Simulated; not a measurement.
A run. Input:

Input:
```yaml
crystal:
  lattice:
    - [2.8772198675, 0.0, 0.0]
    - [0.0, 2.8772198675, 0.0]
    - [0.0, 0.0, 3.6243439121]
  atoms:
    - { symbol: Cu, position: [0.5, 0.5, 0.5] }
    - { symbol: Au, position: [0.0, 0.0, 0.0] }
kpoints:
  mp_grid: { grid: [14, 14, 11] }
  band_path:
    path:
      - [[0.0, 0.0, 0.0], [0.0, 0.5, 0.0], [0.5, 0.5, 0.0], [0.0, 0.0, 0.0], [0.0, 0.0, 0.5], [0.0, 0.5, 0.5], [0.5, 0.5, 0.5], [0.0, 0.0, 0.5]]  # Γ-X-M-Γ-Z-R-A-Z
      - [[0.0, 0.5, 0.0], [0.0, 0.5, 0.5]]  # X-R
      - [[0.5, 0.5, 0.0], [0.5, 0.5, 0.5]]  # M-A
    npoints: 12
basis: { xc_grid: 2 }
hamiltonian:
  xc: pbe
  pseudopotentials: { kind: paw }
scf:
  n_extra_bands: 8
  convergence: { dr2_threshold: 0.0000000001 }
  occupations: { method: gaussian, width: 0.1 }
checkpoint: { write: metal.run }
output:
  forces: true
  stress: true
  eigenvalues: true
  cutoff_correction: 700 eV
  dos:
    e_range: [-15.0, 12.0]
    de: 0.05
    nscf_kmesh: { grid: [21, 21, 17] }
    projected: { site_lists: { cell: [Au, Cu] } }
```

Output (shortened):

```
Pseudopotential: Cu, paw, valence charge 19
Pseudopotential: Au, paw, valence charge 19
Functional definition: PBE
Crystal: 2 atoms, lattice volume = 30.004 Å³
Basis set: ecut = 420 eV, 593 PW (Γ), exchange–correlation on 40×40×50 points (8 copies of the dense FFT grid, shifted against one another)
Bands: 27, of which v1, the nominal top of the filled ones, is band 19 counted from 1 (18 counted from 0)
Symmetry: 16 space group operations
Space group: P4/mmm (ITA 123), of the structure as read, at distance tolerance 3.1e-5 Å
k-points: 216 of 2156
SCF iter   1: F=—  HF=-19774.609154 eV  |F-HF|=—  |Δ(HF+E_count)|=         —  Δρ=2.58e-3  dr2=1.77e-3  ethr=1.77e-3  ⟨swp⟩=5.1  Hψ=23243  notcnv=0  defer=93
preconditioner: auto → Kerker (q_TF=auto, 2.838 Å⁻¹)
SCF iter   2: F=—  HF=-19774.609494 eV  |F-HF|=—  |Δ(HF+E_count)|=   3.40e-4  Δρ=1.00e-3  dr2=3.40e-4  ethr=4.65e-6  ⟨swp⟩=2.1  Hψ=10468  notcnv=0  defer=134
SCF iter   3: F=—  HF=-19774.609521 eV  |F-HF|=—  |Δ(HF+E_count)|=   2.75e-5  Δρ=5.23e-4  dr2=1.16e-4  ethr=8.94e-7  ⟨swp⟩=1.3  Hψ=5840  notcnv=0  defer=134
SCF iter   4: F=—  HF=-19774.609514 eV  |F-HF|=—  |Δ(HF+E_count)|=   7.84e-6  Δρ=1.51e-4  dr2=6.75e-6  ethr=3.06e-7  ⟨swp⟩=1.1  Hψ=5388  notcnv=0  defer=134
SCF iter   5: F=—  HF=-19774.609509 eV  |F-HF|=—  |Δ(HF+E_count)|=   4.95e-6  Δρ=4.02e-5  dr2=5.88e-7  ethr=1.78e-8  ⟨swp⟩=2.1  Hψ=7369  notcnv=0  defer=134
SCF iter   6: F=—  HF=-19774.609506 eV  |F-HF|=—  |Δ(HF+E_count)|=   2.14e-6  Δρ=1.33e-5  dr2=1.03e-7  ethr=1.55e-9  ⟨swp⟩=2.0  Hψ=7015  notcnv=0  defer=134
SCF iter   7: F=—  HF=-19774.609506 eV  |F-HF|=—  |Δ(HF+E_count)|=   1.83e-8  Δρ=5.23e-6  dr2=8.44e-9  ethr=2.70e-10  ⟨swp⟩=2.1  Hψ=8084  notcnv=0  defer=134
SCF iter   8: F=—  HF=-19774.609506 eV  |F-HF|=—  |Δ(HF+E_count)|=   1.24e-9  Δρ=1.24e-6  dr2=6.33e-10  ethr=2.22e-11  ⟨swp⟩=2.1  Hψ=7683  notcnv=0  defer=134
SCF iter   9: F=-19774.609506 eV  HF=-19774.609506 eV  |F-HF|=2.91e-11  |Δ(HF+E_count)|=  1.78e-10  Δρ=3.30e-7  dr2=3.24e-11  ethr=1.00e-12  ⟨swp⟩=8.0  Hψ=25617  notcnv=0
SCF 1 converged in 9 iterations: F = -19774.609506 eV  dr2 = 3.24e-11
NSCF: frozen V_eff on 111 k-points
NSCF: frozen V_eff on 594 k-points
SCF converged after 9 iterations
Free energy (F): -19774.609506 eV
Harris-Foulkes:  -19774.609506 eV  (|F-HF|=2.91e-11)
Internal energy: -19774.606348 eV  (E = F + TS)
E sigma→0 (E₀):  -19774.607927 eV
Entropy (-TS):   -0.003158 eV (-1.579 meV/atom)
Estimated correction to a cutoff of 700 eV: -0.005071 eV
Fermi energy:    18.191798 eV
--- Per-component energies (eV) ---
  E_band       = -581.484460
  E_kinetic    = 903.671672
  E_local      = -5995.654737  (includes V_loc(G=0)·N_el)
  E_nonlocal   = 468.518368
  E_hartree    = 2626.728866
  E_xc         = -316.900855
  E_vxc        = -389.924398  (∫ρ·V_xc dr)
  E_paw        = -11373.832459  (= ΣΔE_a)
  E_vpaw       = -821.554722  (= ΣTr[D̂ρ^β])
  E_aug_tail   = 0.001705  (compensation charges beyond the density's cutoff)
  E_ewald      = -6087.138909
  E_smearing   = -0.003158  (= −TS)
  E_closure    = 0.000000  (closes the sum)
  Σ components = -19774.609506   (vs F -19774.609506, Δ=0.00e0)
  [band-id]    e_kinetic+e_local+e_nonlocal+2·e_hartree+e_vxc+e_vpaw+e_augmentation_tail = -581.484381   (vs E_band -581.484460, Δ=7.90e-5)
--- Forces (eV/Å), atoms counted from 1 ---
  atom   1  Cu     0.00000000     0.00000000     0.00000000
  atom   2  Au     0.00000000     0.00000000     0.00000000
  max |Σ_I F_I| component: 0.0 eV/Å
--- Stress (GPa, compression-positive) ---
        0.002892       0.000000       0.000000
        0.000000       0.002892       0.000000
        0.000000       0.000000      -0.003377
  P = ⅓ Tr σ = 0.0008 GPa (0.008 kbar)
--- Band table (eV; the first three rows and the last of 216) ---
  k-point 0: bands = ["-93.9669", "-87.4659", "-51.3572", "-51.3462", "-51.3462", "-38.8916", "-38.8464", "-38.8464", "8.7376", "11.9550", "12.0771", "14.2594", "14.2594", "15.1735", "15.6011", "16.2205", "16.5989", "16.8030", "16.8030", "20.9259", "26.7017", …
  k-point 1: bands = ["-93.9669", "-87.4659", "-51.3573", "-51.3462", "-51.3462", "-38.8921", "-38.8464", "-38.8464", "8.8436", "11.9764", "12.1140", "14.2756", "14.2756", "15.1911", "15.5705", "16.1967", "16.5787", "16.7372", "16.7372", "20.2352", "27.5536", …
  k-point 2: bands = ["-93.9669", "-87.4659", "-51.3573", "-51.3462", "-51.3462", "-38.8935", "-38.8464", "-38.8464", "9.1524", "12.0356", "12.2168", "14.3225", "14.3225", "15.2411", "15.4866", "16.1251", "16.5216", "16.5617", "16.5617", "18.8240", "28.4187", …
  k-point 215: bands = ["-93.9654", "-87.4575", "-51.3583", "-51.3583", "-51.3554", "-38.9548", "-38.9548", "-38.8769", "11.9729", "12.6848", "12.6848", "14.7202", "15.1782", "15.1782", "15.3639", "16.2075", "16.4544", "16.6069", "23.2804", "23.4228", …
```

Cost: around 23 core-seconds (rough) on shared cores.

Symmetry was held in the PBE relaxation. The run is not spin-polarised. Spin–orbit coupling is left out wherever it is not named.

Potentials: the later of the program's two PAW sets.

The program is a plane-wave DFT code.
